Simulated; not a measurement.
According to PBE+D3(BJ) (plane waves, PAW), CuCl in the trigonal phase (P3_121; Cu on 3b, Cl on 3a) relaxes to a = 3.881 Å, c = 9.141 Å. Cu has 2 nearest neighbours from 2.16 Å (linear); Cl has 2 nearest neighbours from 2.16 Å (bent). Its formation energy from the elements is -0.24 eV/atom, with no fitted shifts.

The Kohn–Sham gap is 1.83 eV (indirect). The valence maximum lies at H and the conduction minimum at Γ. Electrons at the band edge weigh 0.48, 0.76, 0.76 mₑ (principal values). The hole mass is 1.1, 3.2, 3.2 mₑ (principal values). The magnetic state found is non-magnetic (starting moments vanished).

The start of the workflow was typed in or built on a structure type; neither database checked (COD, Materials Project) lists it. It is not the phase usual at ambient conditions (space group No. 216). Symmetry was held in the PBE+D3(BJ) relaxation; whether a distortion lowers the energy is not shown. The workflow began spin-polarised and lost its moments. The references are the lowest solids computed at this level, not always the standard phases (solids in place of the gases).

Potentials: the later of the program's two PAW sets.
